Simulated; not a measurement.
A run. Input:

Input:
```yaml
crystal:
  lattice:
    - [0.0, 1.8900864907, 1.8900864907]
    - [1.8900864907, 0.0, 1.8900864907]
    - [1.8900864907, 1.8900864907, 0.0]
  atoms:
    - { symbol: Rh, position: [0.0, 0.0, 0.0] }
kpoints:
  mp_grid: { grid: [18, 18, 18] }
  band_path:
    path:
      - [[0.0, 0.0, 0.0], [0.5, 0.0, 0.5], [0.625, 0.25, 0.625]]  # Γ-X-U
      - [[0.375, 0.375, 0.75], [0.0, 0.0, 0.0], [0.5, 0.5, 0.5], [0.5, 0.25, 0.75], [0.5, 0.0, 0.5]]  # K-Γ-L-W-X
    npoints: 18
basis: { xc_grid: 2 }
hamiltonian:
  xc: pbesol
  pseudopotentials: { paw: { folder: ./paw }, kind: paw }
scf:
  n_extra_bands: 8
  convergence: { dr2_threshold: 0.0000000001 }
  occupations: { method: gaussian, width: 0.1 }
checkpoint: { write: metal.run }
output:
  forces: true
  stress: true
  eigenvalues: true
  cutoff_correction: 700 eV
  dos:
    e_range: [-15.0, 12.0]
    de: 0.05
    nscf_kmesh: { grid: [28, 28, 28] }
    projected: { site_lists: { cell: [Rh] } }
```

Output (shortened):

```
Pseudopotential: Rh, paw, valence charge 17
Functional definition: PBEsol
Crystal: 1 atoms, lattice volume = 13.504 Å³
Basis set: ecut = 420 eV, 259 PW (Γ), exchange–correlation on 36×36×36 points (8 copies of the dense FFT grid, shifted against one another)
Bands: 17, of which v1, the nominal top of the filled ones, is band 9 counted from 1 (8 counted from 0)
Symmetry: 48 space group operations
Space group: Fm-3m (ITA 225), of the structure as read, at distance tolerance 2.4e-5 Å
k-points: 195 of 5832
SCF iter   1: F=—  HF=-6339.386616 eV  |F-HF|=—  |Δ(HF+E_count)|=         —  Δρ=1.22e-1  dr2=1.86e0  ethr=3.10e-3  ⟨swp⟩=5.1  Hψ=16495  notcnv=0  defer=37
preconditioner: auto → none
SCF iter   2: F=—  HF=-6338.847806 eV  |F-HF|=—  |Δ(HF+E_count)|=   5.39e-1  Δρ=4.62e-2  dr2=1.62e-1  ethr=3.10e-3  ⟨swp⟩=2.4  Hψ=7405  notcnv=0  defer=612
SCF iter   3: F=—  HF=-6338.795512 eV  |F-HF|=—  |Δ(HF+E_count)|=   5.23e-2  Δρ=1.52e-2  dr2=9.09e-3  ethr=9.54e-4  ⟨swp⟩=2.7  Hψ=5542  notcnv=0  defer=612
SCF iter   4: F=—  HF=-6338.793699 eV  |F-HF|=—  |Δ(HF+E_count)|=   1.81e-3  Δρ=9.12e-4  dr2=6.07e-5  ethr=5.34e-5  ⟨swp⟩=1.1  Hψ=2874  notcnv=0  defer=612
SCF iter   5: F=—  HF=-6338.793705 eV  |F-HF|=—  |Δ(HF+E_count)|=   5.88e-6  Δρ=9.68e-5  dr2=4.02e-7  ethr=3.57e-7  ⟨swp⟩=2.1  Hψ=4331  notcnv=0  defer=612
SCF iter   6: F=—  HF=-6338.793705 eV  |F-HF|=—  |Δ(HF+E_count)|=   8.05e-7  Δρ=9.04e-6  dr2=3.62e-9  ethr=2.37e-9  ⟨swp⟩=2.0  Hψ=4609  notcnv=0  defer=612
SCF iter   7: F=—  HF=-6338.793705 eV  |F-HF|=—  |Δ(HF+E_count)|=  8.60e-10  Δρ=1.76e-6  dr2=1.42e-10  ethr=1.00e-12  ⟨swp⟩=8.9  Hψ=15396  notcnv=0
SCF iter   8: F=-6338.793705 eV  HF=-6338.793705 eV  |F-HF|=0.00e0  |Δ(HF+E_count)|=  4.91e-11  Δρ=6.83e-8  dr2=2.45e-13  ethr=1.00e-12  ⟨swp⟩=3.1  Hψ=7474  notcnv=0
SCF 1 converged in 8 iterations: F = -6338.793705 eV  dr2 = 2.45e-13
NSCF: frozen V_eff on 110 k-points
NSCF: frozen V_eff on 624 k-points
SCF converged after 8 iterations
Free energy (F): -6338.793705 eV
Harris-Foulkes:  -6338.793705 eV  (|F-HF|=0.00e0)
Internal energy: -6338.787110 eV  (E = F + TS)
E sigma→0 (E₀):  -6338.790408 eV
Entropy (-TS):   -0.006595 eV (-6.595 meV/atom)
Estimated correction to a cutoff of 700 eV: -0.001888 eV
Fermi energy:    22.792710 eV
--- Per-component energies (eV) ---
  E_band       = -79.591789
  E_kinetic    = 537.855328
  E_local      = -1449.539294  (includes V_loc(G=0)·N_el)
  E_nonlocal   = 300.038293
  E_hartree    = 537.445875
  E_xc         = -200.979257
  E_vxc        = -253.129747  (∫ρ·V_xc dr)
  E_paw        = -3540.204520  (= ΣΔE_a)
  E_vpaw       = -289.708146  (= ΣTr[D̂ρ^β])
  E_aug_tail   = 0.000047  (compensation charges beyond the density's cutoff)
  E_ewald      = -2523.679783
  E_core_change = 0.276201  (= ΣΔE_core)
  E_smearing   = -0.006595  (= −TS)
  E_closure    = 0.000000  (closes the sum)
  Σ components = -6338.793705   (vs F -6338.793705, Δ=0.00e0)
  [band-id]    e_kinetic+e_local+e_nonlocal+2·e_hartree+e_vxc+e_vpaw+e_augmentation_tail = -79.591770   (vs E_band -79.591789, Δ=1.95e-5)
--- Forces (eV/Å), atoms counted from 1 ---
  atom   1  Rh     0.00000000     0.00000000     0.00000000
  max |Σ_I F_I| component: 0.0 eV/Å
--- Stress (GPa, compression-positive) ---
        0.000116       0.000000       0.000000
        0.000000       0.000116       0.000000
        0.000000       0.000000       0.000116
  P = ⅓ Tr σ = 0.0001 GPa (0.001 kbar)
--- Band table (eV; the first three rows and the last of 195) ---
  k-point 0: bands = ["-56.0982", "-23.5548", "-23.5548", "-23.5548", "14.6057", "19.5935", "19.5935", "19.5935", "21.7674", "21.7674", "38.5059", "43.9138", "43.9138", "43.9138", "49.8835", "55.1552", "55.1552"]
  k-point 1: bands = ["-56.0945", "-23.5793", "-23.5581", "-23.5581", "14.7321", "19.5361", "19.6442", "19.6442", "21.7386", "21.7386", "38.6910", "43.2587", "44.0984", "44.0984", "50.6135", "54.3558", "54.7397"]
  k-point 2: bands = ["-56.0840", "-23.6494", "-23.5676", "-23.5676", "15.0948", "19.3923", "19.7766", "19.7766", "21.6765", "21.6765", "39.1896", "41.8715", "44.6375", "44.6375", "51.2785", "53.5557", "53.5557"]
  k-point 194: bands = ["-55.9349", "-24.1104", "-24.0319", "-23.8509", "17.5357", "18.3955", "19.3427", "21.6106", "23.8104", "31.7061", "33.1940", "34.1418", "35.5816", "47.7164", "48.9271", "52.2855", "57.7054"]
```

Cost: about 15 core-seconds (a rough figure) on shared cores.

The cell was relaxed with PBEsol under the symmetry of its start. The run is not spin-polarised. Spin–orbit coupling is left out wherever it is not named.

Potentials: the earlier of the program's two PAW sets. The files were generated under PBE; for other functionals the program regenerates the frozen cores, and for LDA and PBEsol the local potential too.

The program is a plane-wave DFT code.
